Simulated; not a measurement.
Formation energies at 0 K from r²SCAN (plane waves, PAW), against the elements in the same set-up, with no fitted corrections:

| phase | ΔH_f (eV/atom) |
|---|---|
| In3Pd2, La2O3 or Ni2Al3 type | -0.561 |
| In3Pd5, Pbam (Pearson symbol oP16) | -0.586 |
| InPd2, Pnma (In on 4c, Pd on 4c, Pd on 4c) | -0.574 |

Is InPd2, Pnma (In on 4c, Pd on 4c, Pd on 4c) stable against these phases and the elements?

The lowest competing mixture is 0.89 In3Pd5 + 0.11 Pd (fractions of atoms) at -0.521 eV/atom, so it lies 52 meV/atom below it and is stable within this set. The set is incomplete: the known compounds InPd and InPd3 are missing. With no compound richer in Pd than InPd2 here, the mixture falls back on elemental Pd, so the margin is an upper bound, and InPd3 could shrink it or change the verdict.

Standing as an ambient phase not checked: InPd2, Pnma (In on 4c, Pd on 4c, Pd on 4c); In3Pd2, La2O3 or Ni2Al3 type; In3Pd5, Pbam (Pearson symbol oP16). All cells were relaxed under the symmetry of their starts (and spin orders); stability against distortions was not tested throughout. Rows with no word on spin ran without spin polarisation. Spin–orbit coupling is left out wherever it is not named.

Potentials: the earlier of the program's two PAW sets.

Formation energies count from the lowest solids of the elements computed at the same level, not from gases.
